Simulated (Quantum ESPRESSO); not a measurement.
```
CELL_PARAMETERS angstrom
      4.50315     0.00000     0.00000
      0.00000     4.50315     0.00000
      0.00000     0.00000     7.50618
ATOMIC_POSITIONS crystal
  Ba 0.00000 0.50000 0.80054
  Ba 0.50000 0.00000 0.19543
  Cl 0.50000 0.00000 0.65154
  Br 0.00000 0.50000 0.35546
  F  0.50000 0.50000 0.99852
  F  0.00000 0.00000 0.99852
```
The cell was made here from a computed Materials Project entry: one of 2 Br replaced by Cl, cell and atoms relaxed (PBE without dispersion, pw.x of a modified build of Quantum ESPRESSO, symmetry kept). The parent is BaBrF in P4/nmm; whether this form has been observed was not checked. The swapped cell is a model, not a known phase. Stability against distortions was not tested.

A lattice sum over point charges, one formal value an element (Ba +2, Br -1, F -1, Cl -1), with no Sternheimer factor, costs far less than a self-consistent run. Taken along the main axis of each site's self-consistent tensor, it gives:

| site | V along that axis, point charges (a.u.) |
|---|---|
| Ba1 (atom 1) | 0.001 |
| Ba2 (atom 2) | 0.000 |
| Cl (atom 3) | -0.004 |
| Br (atom 4) | -0.002 |

Question: How do the values of the PAW reconstruction of the field gradient on a scalar-relativistic PBE ground state (Quantum ESPRESSO, JTH datasets) compare?

Answer: 
| site | Vzz, PAW (a.u.) | PAW over point charges |
|---|---|---|
| Ba1 | 0.089 | – |
| Ba2 | 0.248 | – |
| Cl | -0.108 | 26 |
| Br | -0.206 | – |
  Cores are frozen. Against all-electron runs on small test molecules, this scheme's |Vzz| missed by −3 to −9 % on Cl, −5 % on Br. Ba had no test against all-electron runs. Spin–orbit coupling is left out, a limit on Ba.
